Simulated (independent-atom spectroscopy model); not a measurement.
## X-ray reflectivity of SiO₂ / La₂O₃ / Si₃N₄ / ZnO / Si

Calculated: specular X-ray reflectivity by Parratt recursion with Névot-Croce roughness and Henke factors; no beam divergence or background; θ is the grazing angle of incidence, not 2θ. Photon energy 17479.3 eV; layers from the top.

```tsv
layer	density (g/cm³)	thickness (nm)	roughness of its top (nm)
SiO₂	1.93	2.83	0.19
La₂O₃	6.47	41.5	0.33
Si₃N₄	2.87	25.4	0.54
ZnO	5.31	25.7	0.96
Si	2.33	substrate	0.78
```

```
θ (°)  log₁₀ R
 0.06    -0.01
 0.07    -0.01
 0.08    -0.01
 0.09    -0.02
  0.1    -0.02
 0.11    -0.02
 0.12    -0.03
 0.13    -0.04
 0.14    -0.06
 0.15    -0.11
 0.16    -0.45
 0.17    -0.60
 0.18    -1.63
 0.19    -1.04
  0.2    -1.18
 0.21    -1.95
 0.22    -1.83
 0.23    -1.40
 0.24    -1.94
 0.25    -1.99
 0.26    -2.50
 0.27    -1.97
 0.28    -2.70
 0.29    -3.33
  0.3    -2.42
 0.31    -2.07
 0.32    -3.59
 0.33    -3.19
 0.34    -3.53
 0.35    -2.79
 0.36    -3.22
 0.37    -3.00
 0.38    -3.22
 0.39    -2.82
  0.4    -3.53
 0.41    -3.32
 0.42    -3.99
 0.43    -3.92
 0.44    -3.86
 0.45    -2.98
```

The reflectivity stays below one half from 0.16° on. Away from its ends the grid shows 10 minima deeper than 0.02 in log₁₀ R, and log₁₀ R is -3.0 at 0.45°. Above the critical angle this step would barely resolve the fastest fringes.
